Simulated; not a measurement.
ZnO (wurtzite), relaxed and computed with several functionals (plane waves, PAW).

| functional | a (Å) | c (Å) | V (Å³/atom) | gap (eV) | B₀ by P(V) fit (GPa) |
|---|---|---|---|---|---|
| LDA | 3.187 | 5.153 | 11.33 | 0.79 | 161 |
| PBE | 3.280 | 5.294 | 12.33 | 0.74 | 129 |
| HSE06 | 3.250 | 5.222 | 11.94 | 2.50 | 145 |
| r²SCAN | 3.235 | 5.211 | 11.81 | 1.23 | 149 |

All cells were relaxed under the symmetry of their starts (and spin orders); stability against distortions was not tested throughout.

Potentials: the earlier of the program's two PAW sets. The files were generated under PBE; for other functionals the program regenerates the frozen cores, and for LDA and PBEsol the local potential too.

The program is a plane-wave DFT code.
